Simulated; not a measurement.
FeTe2 in space group Pnnm (No. 58; Fe on 2a, Te on 4g) under volume change, DFT-PBE with PAW potentials, shape and atoms relaxed at each volume.

```csv
V (Å³/atom),E − E(relaxed) (meV/atom),P (GPa)
19.436,61.6,11.26
20.077,25.7,6.83
20.717,6.0,3.11
21.358,0.0,0.00
21.999,5.4,-2.61
22.640,20.3,-4.79
23.280,43.2,-6.61
```

### Question
What does a third-order Birch–Murnaghan fit give for V₀, B₀ and B′?

### Answer
V₀ = 21.36 Å³/atom, B₀ = 94.7 GPa, B′ = 4.9.

The workflow started from an entry of the Crystallography Open Database (COD). Its standing as an ambient phase is unchecked. The cell was relaxed with PBE under the symmetry of its start; whether a distortion lowers the energy is not shown. The workflow began spin-polarised and lost its moments. Scalar-relativistic: spin–orbit coupling is off unless named, which matters more the heavier the elements.

Potentials: the later of the program's two PAW sets.
